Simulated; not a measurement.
MgAl$_{2}$O$_{4}$ (spinel, Fd-3m) under volume change, PBE in a plane-wave PAW code, atoms relaxed at each volume in a fixed cubic cell.

```tsv
V (Å³/atom)	E − E(relaxed) (meV/atom)	P (GPa)	gap on the k-mesh (eV)
8.857	52.3	20.69	6.05
9.149	22.0	12.72	5.73
9.441	5.2	5.88	5.42
9.733	0.0	0.01	5.13
10.025	?	?	?
10.317	17.9	-9.37	4.59
10.609	?	?	?
```

Question: What belongs in the gaps?

Answer: 
- 10.025, E − E(relaxed) (meV/atom): 4.7
- 10.025, P (GPa): -5.04
- 10.025, gap on the k-mesh (eV): 4.85
- 10.609, E − E(relaxed) (meV/atom): 38.5
- 10.609, P (GPa): -13.09
- 10.609, gap on the k-mesh (eV): 4.35

Question: What does a third-order Birch–Murnaghan fit give for V₀, B₀ and B′?

Answer: V₀ = 9.73 Å³/atom, B₀ = 181 GPa, B′ = 4.1.

Question: How does the gap respond to pressure near equilibrium?

Answer: dE_g/d ln V ≈ -9.4 eV, so dE_g/dP = −(dE_g/d ln V)/B₀ ≈ 52 meV/GPa (for the gap sampled on this mesh).

The PBE relaxation kept the symmetry of its start.

Potentials: the later of the program's two PAW sets.
